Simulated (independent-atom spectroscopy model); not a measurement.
**Mn₅Fe₅Si₆: electron backscattering and penetration**

Material: Mn₅Fe₅Si₆, density 6.355 g/cm³ (from a DFT-relaxed cell). Monte Carlo simulation with 6000 electron tracks, free-atom Dirac elastic cross sections and the Joy-Luo stopping power; no straggling, secondaries or channelling.

Input settings:

```yaml
task: "sem"
elements: ["Mn", "Fe", "Si"]
counts: [5, 5, 6]
density: 6.355   # g/cm^3
beam_energy: [3, 25, 50]   # keV
tilt: 0   # deg
```

Beam tilt 0° from the normal.

| beam (keV) | backscatter coefficient | mean exit energy / beam energy | depth holding 99 % of tracks (nm) | median deposition depth (nm) | radius holding 90 % of exits (nm) |
| --- | --- | --- | --- | --- | --- |
| 3 | 0.26 | 0.67 | 64 | 21 | 35 |
| 25 | 0.24 | 0.65 | 2100 | 680 | 1300 |
| 50 | 0.25 | 0.65 | 6700 | 2200 | 4000 |

Run: 3.0 s of CPU time on 1 thread of Intel(R) Xeon(R) Processor @ 2.60GHz (shared host), peak memory 0.87 GiB.
